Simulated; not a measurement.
In DFT-r²SCAN with PAW potentials, Nb$_{2}$SiN in the hexagonal phase (P6_3/mmc; Si on 2d, Nb on 4f, N on 2a) relaxes to a = 3.245 Å, c = 12.034 Å. Si has 6 nearest neighbours from 2.65 Å (trigonal prismatic); N has 6 nearest neighbours from 2.19 Å (octahedral). Its formation energy from the elements is -0.76 eV/atom, with no fitted shifts.

Electronic character: metallic (no gap). Gap from r²SCAN with spin–orbit coupling: none (metallic). The magnetic state found is non-magnetic (starting moments vanished).

The bulk modulus is 218 GPa. The relaxed-ion elastic constants in GPa are C11 = 282, C12 = 168, C13 = 191, C33 = 330, C44 = 177. The elastic constants imply a Debye temperature near 507 K. Bader charges are Si -0.95, Nb +1.34, N -1.74 e.

The start of the workflow was typed in or built on a structure type; neither database checked (COD, Materials Project) lists it. Whether it is the stable phase at ambient conditions was not checked. The r²SCAN relaxation kept the symmetry of its start; whether a distortion lowers the energy is not shown. The workflow began spin-polarised and lost its moments. As this level gives no gap, shear constants depend on the k-mesh and smearing (Fermi–Dirac, 0.1 eV here). On the denser mesh and wider smearing of the elastic run this cell carries a stress of 0.4 GPa. The references are the lowest solids computed at this level, not always the standard phases (solids in place of the gases). Scalar-relativistic: spin–orbit coupling is off unless named, which matters more the heavier the elements.

Potentials: the earlier of the program's two PAW sets. The files were generated under PBE; for other functionals the program regenerates the frozen cores, and for LDA and PBEsol the local potential too.
